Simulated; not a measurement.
Relaxed TiS2 (CdI2 type):

```
TiS2
1.0
    6.62963     0.00000     0.00000
   -1.65741     2.87071     0.00000
    0.00000     0.00000     5.44639
Ti S
2 4
Direct
  0.00000   0.00000   0.00000
  0.50000   0.00000   0.00000
  0.33333   0.33333   0.26098
  0.83333   0.33333   0.26098
  0.16667   0.66667   0.73902
  0.66667   0.66667   0.73902
```

The atoms are displaced by Q × the pattern below (from a DFPT mode at M = (0.5, 0.0, 0.0), largest move 1; Q in Å), at fixed cell. (q is in reciprocal vectors of the primitive cell; the cell shown is doubled to hold the pattern.)

```json
[
 {"atom": "Ti1", "x": "0.819", "y": "0.473", "z": "-0.325"},
 {"atom": "Ti2", "x": "-0.819", "y": "-0.473", "z": "0.325"},
 {"atom": "S3", "x": "-0.045", "y": "-0.026", "z": "-0.633"},
 {"atom": "S4", "x": "0.045", "y": "0.026", "z": "0.633"},
 {"atom": "S5", "x": "0.045", "y": "0.026", "z": "0.633"},
 {"atom": "S6", "x": "-0.045", "y": "-0.026", "z": "-0.633"}
]
```

The numbers are results of LDA (plane waves to 420 eV, PAW, scalar-relativistic), not measurements. k mesh 8×16×9 (Γ-centred), Fermi-Dirac smearing 0.05 eV. With partly filled bands, energies and forces of such displacements shift with the k mesh and the smearing. The relaxation of TiS2 began in C2/m and ended in this group. TiS2 is run without spin polarisation. TiS2 was relaxed with its symmetry unable to fall.

```
Q (Å)   −dE/dQ from forces (eV/Å)
------  -------------------------
-0.180                     14.612
-0.150                     12.083
-0.120                      9.614
-0.090                      7.181
-0.060                      4.774
-0.030                      2.383
0.000                       0.000
0.030                      -2.383
0.060                      -4.774
0.090                      -7.181
0.120                      -9.614
0.150                     -12.083
0.180                     -14.612
```

Question: What harmonic wavenumber does the curvature at Q = 0 give?

Answer: 383 cm⁻¹. E″ = 79.40 eV/Å², M = Σ mᵢ|uᵢ|² = 147.5 u, ν̃ = 521.5·√(|E″|/M).

(For displaced atoms, the force is minus the slope of the energy, and its curvature is a force constant, which sets phonon frequencies.)
